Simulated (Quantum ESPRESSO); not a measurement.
Field gradients of CaBr2 from PBE PAW (JTH datasets; density from pw.x of a modified build of Quantum ESPRESSO, gradients reconstructed from it by a script). The input of pw.x:

```
&CONTROL
  calculation = 'scf'
  prefix = 'x'
  pseudo_dir = './pseudo'
  outdir = './out'
  tprnfor = .true.
/
&SYSTEM
  ibrav = 0
  nat = 6
  ntyp = 2
  ecutwfc = 40
  ecutrho = 160
  occupations = 'fixed'
  nbnd = 28
/
&ELECTRONS
  conv_thr = 1e-11
/
ATOMIC_SPECIES
Ca 40.078 Ca.GGA_PBE-JTH.UPF
Br 79.904 Br.GGA_PBE-JTH.UPF
CELL_PARAMETERS angstrom
    6.876201200000     0.000000000000     0.000000000000
    0.000000000000     6.876201200000     0.000000000000
    0.000000000000     0.000000000000     4.292272600000
ATOMIC_POSITIONS crystal
Ca     0.000000000000     0.000000000000     0.000000000000
Ca     0.500000000000     0.500000000000     0.500000000000
Br     0.801247285400     0.198752714600     0.500000000000
Br     0.198752714600     0.801247285400     0.500000000000
Br     0.301247285400     0.301247285400     0.000000000000
Br     0.698752714600     0.698752714600     0.000000000000
K_POINTS automatic
4 4 5 0 0 0
```
The cell was made here from a computed Materials Project entry: strained by -2 % along the unique axis and by +1 % across it, atoms relaxed (PBE without dispersion, pw.x of Quantum ESPRESSO, symmetry kept). The parent is CaBr2 in P4₂/mnm; whether this form has been observed was not checked. Stability against distortions was not tested.

Vzz is the sum of three terms, each taken along its main axis: the smooth valence density, the ions (nucleus and frozen core) with the augmentation charges of all other spheres, and the all-electron minus smooth density in the atom's own sphere. The split hangs on the datasets.  Cores are frozen. Against all-electron runs on small test molecules, this scheme's |Vzz| missed by −5 % on Br. Ca had no test against all-electron runs. Where η passes 0.9 the sign of Vzz means little.

```
site                   smooth valence density  ions and other spheres  own sphere  Vzz (a.u.)
---------------------  ----------------------  ----------------------  ----------  ----------
Br (atoms 3, 4, 5, 6)                   0.132                  -0.162           …           …
```

Q: What belongs in the gaps?

A: 
- Br (atoms 3, 4, 5, 6), own sphere: -1.202
- Br (atoms 3, 4, 5, 6), Vzz (a.u.): -1.232
